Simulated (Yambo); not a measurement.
Yambo run on FeP₄ (space group C222_1, No. 20). The wavefunctions are norm-conserving PBEsol (Quantum ESPRESSO, 90 Ry, without SOC) ones on a 2×2×2 mesh (36 occupied bands); a = 5.6718 Å, b = 5.6718 Å, c = 5.5221 Å, α = 90.00°, β = 90.00°, γ = 127.91°.

Yambo input:

```
rim_cut
gw0
dyson
el_el_corr
HF_and_locXC
ppa
em1d
RandQpts= 1000000
RandGvec= 1 Ry
EXXRLvcs= 90 Ry
VXCRLvcs= 360 Ry
Chimod= "HARTREE"
% BndsRnXp
 9 | 213 |
%
NGsBlkXp= 7 Ry
% LongDrXp
 1.0 | 1.0 | 1.0 |
%
PPAPntXp= 27.2114 eV
% GbndRnge
 1 | 89 |
%
GTermKind= "BG"
DysSolver= "n"
ExtendOut
% QPkrange
 5 | 5 | 36 | 37 |
 6 | 6 | 37 | 37 |
%
```

k points by index: 5 = (-0.5, -0.5, 0), 6 = (-0.5, -0.5, -0.5).

Resulting energies as the program prints them:

```
#    K-point    Band    Eo [eV]    E [eV]    E-Eo [eV]    Vxc [eV]    Vnlxc [eV]    Sc|Eo [eV]    Sc|E [eV]    dSc/dw|Eo [eV]    Re(Z)    Im(Z)
#
    5    36    0.000000    0.321160    0.321160    -20.79486    -23.79692    3.431994    3.323219    -9.219562    0.746927    -0.001605
    5    37    1.086450    1.775076    0.688626    -21.52502    -17.11060    -3.495205    -3.725796    -9.110614    0.749168    -0.001559
    6    37    0.929440    1.503949    0.574509    -18.81604    -15.39277    -2.669050    -2.848755    -8.510568    0.761752    -0.001511
```
(The two width columns are left out.) Convergence of these settings isn't established.

Geometry of the Materials Project entry, not relaxed at this level.

The runs are not spin-polarised; magnetic order was not tried.
